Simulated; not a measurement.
Here is the system:

Cs₂SnI₆:
```
Cs2SnI6
1.0
    0.00000     5.91946     5.91946
    5.91946     0.00000     5.91946
    5.91946     5.91946     0.00000
I Cs Sn
6 2 1
Direct
  0.75634   0.24366   0.24366
  0.24366   0.75634   0.24366
  0.24366   0.75634   0.75634
  0.75634   0.24366   0.75634
  0.24366   0.24366   0.75634
  0.75634   0.75634   0.24366
  0.25000   0.25000   0.25000
  0.75000   0.75000   0.75000
  0.00000   0.00000   0.00000
```

This is the r²SCAN-relaxed structure.

### Question
All from plane-wave PAW r²SCAN, unless another level is named. Estimate the Hill bulk and shear moduli.

### Answer
10.1 and 5.4 GPa.

### Question
Predict the elastic constants (relaxed ions, GPa).

### Answer
C11 = 14.8, C12 = 7.8, C44 = 7.3.

### Question
Next, the highest zone-centre frequency (without LO–TO term)?

### Answer
158 cm⁻¹.

Space group Fm-3m. The r²SCAN relaxation kept the symmetry of its start; of distortions, only those at the zone centre were tested. Scalar-relativistic: spin–orbit coupling is off unless named, which matters more the heavier the elements.

Potentials: the later of the program's two PAW sets.
